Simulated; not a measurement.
**How far is this CsKMg from the hull?**

These are results of DFT PBE, scalar-relativistic, plane waves, PAW, not measurements. Settings: cutoff 420 eV, Γ-centred meshes spaced at most about 0.3 Å⁻¹, and about 0.25 Å⁻¹ or finer for metals (2π included), Gaussian smearing. No spin polarisation.

The zero of energy is the elements' standard structures at the same level; no fitted shifts are applied.

All energies are static (0 K, no zero-point motion).

The competitors are the elements and 3 reference phases of this chemical system (from databases or known types: Cs3K, CsK2, CsK3), relaxed at the same level; other known phases may be missing.

The candidate was reached from: GdTiGe type (P4/nmm).

```
K Cs Mg
1.0
     6.00420    0.00000    0.00000
     0.00000    6.00420    0.00000
     0.00000    0.00000   10.66498
K Cs Mg
2 2 2
Direct
  0.50000 0.00000 0.37229
  0.00000 0.50000 0.62771
  0.50000 0.50000 0.00000
  0.00000 0.00000 0.00000
  0.00000 0.50000 0.26989
  0.50000 0.00000 0.73011
```

Question: Where does it stand against these competitors?

Answer: Not stable. Its formation energy is 0.249 eV/atom. The lowest competing mixture at this composition is this:

```csv
phase,space group,source,share of atoms,ΔE_f (eV/atom)
Cs,-,element,0.1667,-0.0025
Mg,-,element,0.3333,-0.0019
CsK2,P6_3/mmc (No. 194),COD,0.5000,-0.005
```

The lowest database cells of Cs (-0.0025) and Mg (-0.0019) lie slightly below the reference, hence the non-zero entries.

The mixture lies at -0.004 eV/atom, and the candidate lies 0.25 eV/atom above it. The candidate matches no cell in the subsets of the Crystallography Open Database and the Materials Project at hand. The margin is far too high for a likely synthesis.
